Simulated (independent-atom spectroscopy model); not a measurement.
# HfSiO₄: calculated X-ray and electron spectroscopy data

Density 6.977 g/cm³ (from a cell in the Crystallography Open Database); formula mass 271 g/mol; mass fractions Hf 66.0 %, Si 10.4 %, O 23.7 %.

**Electron mean free paths.** Calculated: TPP-2M for λ, Dirac partial waves of free atoms for elastic scattering, and the effective attenuation length L = λ(1 − 0.738 ω), ω being the single-scattering albedo. The TPP-2M gap parameter is set to 0, which shortens the paths if the solid is an insulator. Both formulas are extrapolated above 2 keV.

TPP-2M valence count per formula unit: 32; free-electron plasmon energy 26.2 eV.

| energy (eV) | inelastic λ (nm) | elastic (nm) | transport (nm) | albedo | attenuation length (nm) |
| --- | --- | --- | --- | --- | --- |
| 113 | 0.488 | 0.259 | 0.743 | 0.397 | 0.345 |
| 500 | 1.06 | 0.645 | 3.06 | 0.257 | 0.858 |
| 1000 | 1.74 | 0.992 | 6.11 | 0.222 | 1.46 |
| 1200 | 2.00 | 1.12 | 7.57 | 0.209 | 1.69 |
| 1400 | 2.25 | 1.23 | 9.04 | 0.199 | 1.92 |
| 2000 | 2.97 | 1.56 | 14.0 | 0.175 | 2.59 |
| 5000 | 6.25 | 2.94 | 48.7 | 0.114 | 5.73 |
| 8420 | 9.66 | 4.25 | 105 | 0.085 | 9.06 |

**Photoelectron survey.** Simulated survey. Each area is atoms × Dirac-Hartree-Slater cross section × dipole angular factor (unpolarised light) × TPP-2M mean free path, with flat transmission and tabulated elemental binding energies, so there are no chemical shifts. The TPP-2M gap parameter is set to 0, which shortens the paths if the solid is an insulator. Listed are full shells bound by more than 14 eV, with kinetic energy above 150 eV and area above 1 % of the strongest (a doublet is listed only if both partners pass the cuts on binding and kinetic energy, and then whole if its stronger partner passes 1 %); Auger lines and the 2s levels of N, O and F are left out, and shallow levels are bands in real solids.

Conditions: photon energy 1486.7 eV, 54.7° between source and analyser.

| binding energy (eV) | assignment | relative intensity |
| --- | --- | --- |
| 14.2 | Hf 4f7/2 | 49.5 |
| 15.9 | Hf 4f5/2 | 39.0 |
| 29.9 | Hf 5p3/2 | 8.3 |
| 38.0 | Hf 5p1/2 | 3.8 |
| 64.2 | Hf 5s | 4.0 |
| 99.2 | Si 2p3/2 | 6.1 |
| 99.8 | Si 2p1/2 | 3.1 |
| 149.7 | Si 2s | 10.6 |
| 211.5 | Hf 4d5/2 | 94.5 |
| 220.0 | Hf 4d3/2 | 65.0 |
| 380.7 | Hf 4p3/2 | 47.3 |
| 438.2 | Hf 4p1/2 | 19.1 |
| 532.0 | O 1s | 100.0 |
| 538.0 | Hf 4s | 15.4 |

**Core-loss edges.** Simulated for a thin specimen: atoms × partial cross section (first Born approximation, Dirac-Hartree-Slater continuum), single scattering, no white lines or giant resonances. Listed are K, p, d and f edges from 35 to 3200 eV; where a pair is split by more than 0.35 of the window only the lower edge is given, and overlap of windows is ignored.

Conditions: 200 keV beam, collection semi-angle 10 mrad, window 200 eV.

| edge (eV) | assignment | relative intensity | cross section (b) |
| --- | --- | --- | --- |
| 38 | Hf O2 | 59.6 | 60900 |
| 99 | Si L2,3 | 100.0 | 102000 |
| 212 | Hf N4,5 | 7.8 | 7970 |
| 381 | Hf N2,3 | 2.3 | 2350 |
| 532 | O K | 8.0 | 2050 |
| 1662 | Hf M4,5 | 0.82 | 840 |
| 1839 | Si K | 0.096 | 97.9 |
| 2107 | Hf M3 | 0.080 | 81.1 |

**X-ray optical constants.** With n = 1 − δ + iβ, δ and β are computed by summing Henke factors over the formula unit; they are rough near edges. The attenuation length counts photoabsorption alone, and no critical angle is given where β exceeds 0.3 δ.

```
hν (eV)          δ          β  attenuation length (μm)  critical angle (°)
    162  1.767e-02  1.290e-02                   0.0472                   –
    169  1.699e-02  1.216e-02                   0.0480                   –
  183.3  1.528e-02  1.004e-02                   0.0536                   –
    409  4.142e-03  1.785e-03                    0.135                   –
   1740  2.744e-04  1.504e-04                    0.377                   –
 2293.2  2.083e-04  7.150e-05                    0.602                   –
   2840  1.471e-04  3.744e-05                    0.928               0.983
 5414.7  4.190e-05  3.903e-06                     4.67               0.524
12398.4  7.999e-06  7.917e-07                     10.1               0.229
17479.3  4.126e-06  2.280e-07                     24.8               0.165
```

The total electron density is 1.83 per Å³.
